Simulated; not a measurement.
ZrIr3 (Cu3Au type)

```
CELL_PARAMETERS angstrom
      7.82139     0.00000     0.00000
      3.91070     3.91070     0.00000
      3.91070     0.00000     3.91070
ATOMIC_POSITIONS crystal
  Zr 0.00000 0.00000 0.00000
  Zr 0.50000 0.00000 0.00000
  Ir 0.00000 0.50000 0.00000
  Ir 0.50000 0.50000 0.00000
  Ir 0.50000 0.50000 0.50000
  Ir 0.00000 0.50000 0.50000
  Ir 0.00000 0.00000 0.50000
  Ir 0.50000 0.00000 0.50000
```

The atoms are displaced by Q × the pattern below (from a DFPT mode at R = (0.5, 0.5, 0.5), largest move 1; Q in Å), at fixed cell. It is one choice among 3 degenerate patterns. (q is in reciprocal vectors of the primitive cell; the cell shown is doubled to hold the pattern.)

| atom | x | y | z |
|---|---|---|---|
| Zr1 | 0.000 | 0.000 | 1.000 |
| Zr2 | 0.000 | 0.000 | -1.000 |
| Ir5 | 0.000 | -0.368 | 0.000 |
| Ir6 | 0.000 | 0.368 | 0.000 |
| Ir7 | -0.368 | 0.000 | 0.000 |
| Ir8 | 0.368 | 0.000 | 0.000 |

Atoms not listed stay in place.

Calculation: LDA (plane waves to 420 eV, PAW, scalar-relativistic). k mesh 12×12×12 (Γ-centred), Fermi-Dirac smearing 0.05 eV. E stands for the smeared free energy. With partly filled bands, energies and forces of such displacements shift with the k mesh and the smearing. Spin-orbit coupling is left out, though Ir is heavy. ZrIr3 is run without spin polarisation. ZrIr3 was relaxed with its symmetry unable to fall. ΔE is measured from the undisplaced structure. The last digit holds for this mesh only.

```json
[
 {"Q (Å)": "-0.180", "ΔE (meV/cell)": "withheld"},
 {"Q (Å)": "-0.150", "ΔE (meV/cell)": "604.3"},
 {"Q (Å)": "-0.120", "ΔE (meV/cell)": "381.3"},
 {"Q (Å)": "-0.090", "ΔE (meV/cell)": "212.0"},
 {"Q (Å)": "-0.060", "ΔE (meV/cell)": "93.5"},
 {"Q (Å)": "-0.030", "ΔE (meV/cell)": "23.2"},
 {"Q (Å)": "0.000", "ΔE (meV/cell)": "0.0"},
 {"Q (Å)": "0.030", "ΔE (meV/cell)": "23.2"},
 {"Q (Å)": "0.060", "ΔE (meV/cell)": "93.5"},
 {"Q (Å)": "0.090", "ΔE (meV/cell)": "212.0"},
 {"Q (Å)": "0.120", "ΔE (meV/cell)": "381.3"},
 {"Q (Å)": "0.150", "ΔE (meV/cell)": "604.3"},
 {"Q (Å)": "0.180", "ΔE (meV/cell)": "withheld"}
]
```

Problem. Fit an even polynomial form (powers 2, 4) to the given rows and predict ΔE at Q = -0.180.

Solution. Least squares on the 11 given rows: ΔE = (25800)·Q² + (47190)·Q⁴, in meV/cell with Q in Å; root-mean-square residual 0.06 meV/cell. At -0.180 the fit gives 885.5 meV/cell; the calculation gives 885.2 meV/cell, so the extrapolation is off by 0.3 (+0.0 %). The quadratic term alone would give 835.9 meV/cell.

(A displaced cell: forces are minus the slopes of the energy, force constants its curvatures, and phonons follow from these.)
